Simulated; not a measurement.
ZrIr₃:
```xyz
4
Lattice="-1.9691 1.9691 3.9563 1.9691 -1.9691 3.9563 1.9691 1.9691 -3.9563" Properties=species:S:1:pos:R:3 pbc="T T T"
Ir     0.0000     0.0000     3.9563
Ir     0.0000     1.9691     1.9782
Ir     1.9691     0.0000     1.9782
Zr     0.0000     0.0000     0.0000
```

Relaxed with PBEsol. Special points in fractions of this cell's reciprocal vectors: Γ (0.000, 0.000, 0.000); X (0.000, 0.000, 0.500); P (0.250, 0.250, 0.250); N (0.000, 0.500, 0.000); M (0.500, 0.500, -0.500); S (0.312, 0.688, -0.312); S0 (-0.312, 0.312, 0.312); R (-0.124, 0.124, 0.500); G (0.500, 0.500, -0.124).

**Question.** List the band energies nearest the Fermi level at these points for the unnamed program at the PBEsol with spin–orbit coupling level (PAW).

**Answer.** In eV from the Fermi level; about four levels below and three above (degenerate sets whole), none deeper than 8.9 eV; points with the same levels are listed once.

```
k                    below                above
-  -----------------------  -------------------
Γ  -1.35 -1.35 -0.82 -0.82  0.10 0.10 1.80 1.80
X  -0.75 -0.75 -0.35 -0.35  0.20 0.20 0.53 0.53
P  -1.15 -1.15 -1.04 -1.04  0.32 0.32 2.41 2.41
N  -1.11 -1.11 -1.09 -1.09  0.28 0.28 0.53 0.53
M  -1.05 -1.05 -0.14 -0.14  0.03 0.03 0.37 0.37
S  -0.89 -0.89 -0.12 -0.12  0.41 0.41 1.05 1.05
R  -0.21 -0.21 -0.01 -0.01  0.03 0.03 0.72 0.72
```

Space group I4/mmm. The cell is a constructed one: a structure type filled with these elements; neither database checked (COD, Materials Project) lists it. COD files the formula under space group No. 221. Its standing as an ambient phase is unchecked. The PBEsol relaxation kept the symmetry of its start; whether a distortion lowers the energy is not shown. The run is not spin-polarised.

Potentials: the earlier of the program's two PAW sets. The files were generated under PBE; for other functionals the program regenerates the frozen cores, and for LDA and PBEsol the local potential too.
